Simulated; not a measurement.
## ZrCl4, first-principles data

ZrCl₄:
```xyz
10
Lattice="6.3651 0.0000 0.0000 0.0000 7.4773 0.0000 -2.0330 0.0000 5.9393" Properties=species:S:1:pos:R:3 pbc="T T T"
Zr    -1.5248     6.2087     4.4545
Zr    -0.5083     1.2686     1.4848
Cl     4.6992     2.7398     0.1128
Cl    -0.3671     4.7376     5.8265
Cl     0.6494     2.7398     2.8569
Cl     3.6827     4.7376     3.0824
Cl     0.4290     6.6833     2.9662
Cl     3.9031     0.7940     2.9731
Cl     4.9196     6.6833     0.0034
Cl    -0.5876     0.7940     5.9359
```

Space group P2/c (No. 13); conventional cell a = 6.3651 Å, b = 7.4773 Å, c = 6.2776 Å, α = 90.00°, β = 108.90°, γ = 90.00°.

Method: plane-wave PAW r²SCAN+D4. The cell and atoms are relaxed at this level. Other levels are named where they apply.

### Cell and energy

| Item | Result |
|---|---|
| Volume per atom | 28.27 Å³ |
| Density | 2.74 g/cm³ |
| Formation energy from the elements (no fitted shifts) | -2027 meV/atom |

### Electronic structure

| Property | Value |
|---|---|
| Band gap | 4.06 eV (smallest direct gap 4.09 eV) |
| Valence-band maximum | at Γ |
| Conduction-band minimum | at C2 (k = 0.500, 0.500, 0.000 in fractions of the reciprocal vectors) |
| Electron effective mass | 3.0, 4.6, 29 mₑ (principal values) |
| Electron effective mass with spin–orbit coupling | 3.1, 4.7, 29 mₑ (principal values) |
| Hole effective mass | 2.9 along x, 1.3 along y, 2.6 along z (mₑ) |
| Hole effective mass with spin–orbit coupling | 1.3, 1.4, 28 mₑ (principal values) |
| HSE06 gap on the r²SCAN+D4 cell | 4.93 eV |
| Gap with spin–orbit coupling | 4.05 eV |

### Charges

| Item | Result |
|---|---|
| Bader charges | Zr +2.41, Cl -0.65 to -0.55 e |

The workflow started from a Materials Project entry (that database holds measured and hypothetical structures alike); the Crystallography Open Database files this formula in space group No. 13, but the cells were not matched. Whether it is the stable phase at ambient conditions was not checked. Symmetry was held in the r²SCAN+D4 relaxation; its stability against distortions is not shown here. No spin polarisation was allowed. The references are the lowest solids computed at this level, not always the standard phases (solids in place of the gases). Scalar-relativistic: spin–orbit coupling is off unless named, which matters more the heavier the elements.

Potentials: the earlier of the program's two PAW sets. The files were generated under PBE; for other functionals the program regenerates the frozen cores, and for LDA and PBEsol the local potential too.
